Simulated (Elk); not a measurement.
CoOs (P-6m2): Fourier components of the computed spin density

```
Co Os
1.0
     2.67127    0.00000    0.00000
    -1.33564    2.31339    0.00000
     0.00000    0.00000    4.11656
Co Os
1 1
Cartesian
  1.3356 0.7711 2.0583
  0.0000 1.5423 0.0000
```

Geometry: a structure from the Materials Project; nothing is relaxed.

Functional, mesh and filling: LDA, 12×12×7 k mesh, Fermi–Dirac smearing of 0.1 eV. Elk is version 11.2.3 with local patches, all-electron APW+lo. Site moments are integrated in spheres about the atoms. Seed fields start moments on Co1↑.

Site moments (μB): Co1 0.40, Os2 -0.01. Cell moment 0.37 μB.

F_M is the Fourier component of the spin density over the cell (no orbital part, no thermal factor), F_c that of the electron density; indices refer to the reciprocal vectors of the cell shown.

```tsv
h k l	equivalent reflections	sin θ/λ (1/Å)	size of F_M (μB/cell)	size of F_c (e/cell)
0 0 0	1	0.000	0.373	103.00
0 0 -1	2	0.121	0.365	46.18
1 -1 0	6	0.216	0.293	55.54
0 0 2	2	0.243	0.298	80.36
-1 1 -1	12	0.248	0.260	72.09
-1 0 2	12	0.325	0.199	49.03
0 0 -3	2	0.364	0.174	37.15
-1 -1 0	6	0.374	0.150	67.46
2 -1 1	12	0.394	0.137	36.17
0 1 -3	12	0.424	0.132	57.53
0 -2 0	6	0.432	0.113	43.49
-1 2 2	12	0.446	0.099	61.37
2 0 -1	12	0.449	0.102	55.70
0 0 4	2	0.486	0.130	58.40
-2 0 -2	12	0.496	0.077	40.56
1 -2 -3	12	0.522	0.071	32.16
1 0 -4	12	0.532	0.083	38.99
2 -2 3	12	0.565	0.048	48.25
-3 2 0	12	0.572	0.053	37.36
-3 1 1	24	0.585	0.050	47.16
0 0 5	2	0.607	0.069	29.75
-1 -1 4	12	0.613	0.039	49.84
1 -3 -2	24	0.621	0.034	35.44
0 -1 -5	12	0.645	0.055	44.05
3 0 0	6	0.648	0.037	47.82
2 -2 -4	12	0.650	0.029	34.38
```

Q: One atom carries nearly all of the moment. What form factor |F_M|/|F_M(000)| does (-1 0 2) give?

A: 0.53 at sin θ/λ = 0.325 1/Å.

Elk makes no search for lower states. Spin–orbit coupling is left out although heavy atoms are present. None of this fixes the real material's magnetic order: only patterns that fit the cell were computed, at zero temperature, with a functional that can overstate moments.

Time and hardware: the Elk run behind this (2 atoms in its input) took 3.9 min (wall time) on 2 threads of Intel Xeon Platinum 8259CL (Skylake/Cascade Lake). Launch command: `OMP_NUM_THREADS=2 elk`. The host was shared, so the time is rough.
